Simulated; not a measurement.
Simulated powder pattern, Mo Kα, λ = 0.71073 Å (kinematic, ideal powder, no thermal factors, no anomalous dispersion; the 30 strongest lines at most, above 1 %, up to 2θ = 45°):

```tsv
2θ (°)	d (Å)	I/Imax (%)
12.22	3.339	100
15.45	2.644	84
17.31	2.361	24
17.72	2.307	4.1
19.37	2.112	1.4
23.28	1.761	76
24.58	1.670	18
25.74	1.595	9.4
27.53	1.493	18
28.59	1.439	19
29.16	1.412	24
31.19	1.322	9.7
34.11	1.212	15
35.03	1.181	5.0
35.89	1.153	11
37.24	1.113	4.9
38.05	1.090	13
38.49	1.078	13
39.33	1.056	6.0
40.06	1.037	5.2
43.94	0.950	9.3
43.98	0.949	4.5
```

The pattern belongs to a structure relaxed with plane-wave PAW LDA.

**Question.** Pick the material that matches.
A) PbI2, P6_3mc (Pb on 2b, I on 2b, I on 2a)
B) SnO2, rutile
C) RbBr, rock salt
D) Cs2AgBiBr6, Fm-3m (Bi on 4a, Ag on 4b, Cs on 8c, Br on 24e)

**Answer.** B, SnO2, rutile

**Question.** Give the lattice parameters.

**Answer.** a = 4.723 Å, c = 3.190 Å.

Space group P4_2/mnm (rutile). The cell was relaxed with LDA under the symmetry of its start; of distortions, only those at the zone centre were tested. Spin–orbit coupling is left out wherever it is not named.

Potentials: the later of the program's two PAW sets.
